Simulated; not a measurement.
AgTi$_{4}$S$_{8}$ in space group P-3m1 (No. 164; Pearson symbol hP13) at seven volumes, plane-wave PAW PBE+D3(BJ), shape and atoms relaxed at each. One row is withheld.

| V (Å³/atom) | P (GPa) |
|---|---|
| 17.085 | 5.81 |
| 17.648 | 3.46 |
| 18.211 | 1.56 |
| 18.775 | 0.00 |
| 19.338 | -1.24 |
| 19.901 | ? |
| 20.464 | -3.04 |

Problem. Fit the shown pressures and predict the withheld one.

Solution. Third-order Birch–Murnaghan: P = (3/2)B₀(x^(7/2) − x^(5/2))[1 + (3/4)(B′ − 4)(x − 1)] with x = (V₀/V)^(2/3). Least squares on the six rows gives V₀ = 18.778 Å³/atom, B₀ = 46.12 GPa, B′ = 6.13. At V = 19.901, x = 0.9620 and P = -2.24 GPa. The run itself gave -2.26 GPa.

A made-up cell: layered 1T-TiS$_{2}$ intercalated with Ag, one Ag for four TiS$_{2}$ units; neither database checked (COD, Materials Project) lists it. Its standing as an ambient phase is unchecked. Symmetry was held in the PBE+D3(BJ) relaxation; whether a distortion lowers the energy is not shown. No spin polarisation was allowed.

Potentials: the later of the program's two PAW sets.
